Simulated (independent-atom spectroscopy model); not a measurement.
Microprobe k-ratios of Rb₂MnF₆

Material: Rb₂MnF₆, density 3.769 g/cm³ (from a cell in the Crystallography Open Database). k-ratios are calculated against notional pure-element standards by Monte Carlo with 8000 tracks; absorption is included, secondary fluorescence is not, and H to Be give no line. Absorption of lines under 1 keV comes from tables that are poor there, so their k-ratios are uncertain by tens of per cent; lines near an edge of the matrix are ill-defined too.

Input settings:

```yaml
task: "epma"
elements: ["Rb", "Mn", "F"]
counts: [2, 1, 6]
density: 3.769   # g/cm^3
beam_energy: 15.0   # keV
take_off_angle: 40   # deg
```

Beam 15 keV at normal incidence, take-off angle 40°.

```
 line  mass share (%)  k-ratio  k / mass fraction  escaping fraction  mean depth (nm)
Rb Lα            50.3    0.416               0.83               0.72              480
Mn Kα            16.2    0.155               0.96               0.97              370
 F Kα            33.5    0.129               0.38               0.25              510
```

Run: 0.47 s of CPU time on 1 thread of Intel(R) Xeon(R) Processor @ 2.60GHz (shared host), peak memory 0.87 GiB. The time includes the standards where they had not yet been cached.
